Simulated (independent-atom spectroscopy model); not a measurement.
k-ratios are calculated against notional pure-element standards by Monte Carlo with 8000 tracks; absorption is included, secondary fluorescence is not, and H to Be give no line.

Question: At 15 keV and take-off angle 52.5° a compound of density 3.905 g/cm³ gives the k-ratios Ce Lα 0.497, Cl Kα 0.429. It holds only these elements. What is its simplest formula?

Answer: The composition follows by iterating the matrix correction: CeCl₃, with mass fractions Ce 56.8 %, Cl 43.2 %. The matrix corrections, mass fraction over k-ratio, are Ce 1.14, Cl 1.01; the escaping fractions of the generated X-rays are Ce 0.94, Cl 0.84.

Run: 0.75 s of CPU time on 1 thread of Intel(R) Xeon(R) Processor @ 2.60GHz (shared host), peak memory 0.87 GiB. The time includes the standards where they had not yet been cached.
